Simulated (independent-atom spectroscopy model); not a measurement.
# Microprobe k-ratios of MgMnCoO₄

Material: MgMnCoO₄, density 4.415 g/cm³ (from a DFT-relaxed cell). Simulated microprobe data: single-scattering Monte Carlo (8000 tracks, Dirac elastic cross sections, Joy-Luo stopping), k-ratios against notional pure-element standards, absorption on the way out, no fluorescence or Coster-Kronig feeding. H to Be give no line. Absorption of lines under 1 keV comes from tables that are poor there, so their k-ratios are uncertain by tens of per cent; lines near an edge of the matrix are ill-defined too.

Input settings:

```yaml
task: "epma"
elements: ["Mg", "Mn", "Co", "O"]
counts: [1, 1, 1, 4]
density: 4.415   # g/cm^3
beam_energy: 15.0   # keV
take_off_angle: 40   # deg
```

Beam 15 keV at normal incidence, take-off angle 40°.

| line | mass share (%) | k-ratio | k / mass fraction | escaping fraction | mean depth (nm) |
| --- | --- | --- | --- | --- | --- |
| Mg Kα | 12.0 | 0.0612 | 0.51 | 0.41 | 420 |
| Mn Kα | 27.2 | 0.244 | 0.90 | 0.99 | 300 |
| Co Kα | 29.1 | 0.256 | 0.88 | 0.97 | 280 |
| O Kα | 31.7 | 0.253 | 0.80 | 0.47 | 440 |

Run: 0.45 s of CPU time on 1 thread of Intel(R) Xeon(R) Processor @ 2.60GHz (shared host), peak memory 0.87 GiB. The time includes the standards where they had not yet been cached.
